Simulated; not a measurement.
MgH2 in space group Pbcn (No. 60; Mg on 4c, H on 8d) at seven volumes, the unnamed program at the LDA level (PAW), shape and atoms relaxed at each. One row is withheld.

```csv
V (Å³/atom),P (GPa),gap on the k-mesh (eV)
8.668,5.48,3.34
8.954,3.44,3.36
9.240,1.61,3.35
9.526,-0.01,3.33
9.811,-1.45,3.31
10.097,?,?
10.383,-3.86,3.25
```

Q: Fit the shown pressures and predict the withheld one.

A: P = (3/2)B₀(x^(7/2) − x^(5/2))[1 + (3/4)(B′ − 4)(x − 1)] with x = (V₀/V)^(2/3). Least squares on the six rows gives V₀ = 9.524 Å³/atom, B₀ = 50.9 GPa, B′ = 2.93. At V = 10.097, x = 0.9618 and P = -2.73 GPa. The run itself gave -2.72 GPa.

Q: Do the same for the gap.

A: A parabola in y = ln(V/V₀) gives E_g = 3.33 + (-0.6)y + (-5)y² eV; at y = 0.0584 that is 3.28 eV. The run gave 3.28 eV.

The first step of the workflow began from a Materials Project structure, measured or hypothetical; the Crystallography Open Database copy checked does not list it. It is not the phase usual at ambient conditions (space group No. 136). The LDA relaxation kept the symmetry of its start; phonons on a q-mesh show no instability.

Potentials: the later of the program's two PAW sets.
